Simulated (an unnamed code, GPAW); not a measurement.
# One calculation of W, 3 ways

```
W
1.0
    -1.51634    1.51634    1.51634
     1.51634   -1.51634    1.51634
     1.51634    1.51634   -1.51634
W
1
Direct
  0.00000 0.00000 0.00000
```

Alike in all runs: task density of states; functional r2SCAN; k mesh 12 × 12 × 12; occupations methfessel-paxton, width 0.2 eV; no spin polarisation; no spin-orbit coupling. Pressure is positive in compression and, in plane waves, holds the error of the finite cutoff, which the unnamed code's Pulay term estimates and takes out.

| program and potentials | plane-wave cutoff (eV) | notes | band gap (eV) | pressure (GPa) |
| --- | --- | --- | --- | --- |
| unnamed code, unnamed-code PAW | 500 | potentials made for PBE, which the unnamed code adapts in part | ? | ? |
| unnamed code, all-electron LAPW, scalar-relativistic | - | - | no gap | 53.63 |
| GPAW, GPAW PAW data sets (gpaw-data 1.2.1) | 600 | potentials made for PBE | no gap | 54.16 |

Question: Estimate from the other rows what the run with the unnamed code, unnamed-code PAW gave.

Answer: No band gap; pressure 53.89 GPa. Its pressure holds a Pulay term of +0.09 GPa. The other rows, which needn't bracket it: pressure 53.63 to 54.16.

Wall-clock times: unnamed code (2 runs), 4.5 to 11 s each. They ran on one thread of various Arm Neoverse and Intel Xeon processors. The times give a sense of scale. The hosts were shared, and the unnamed code was a development build.
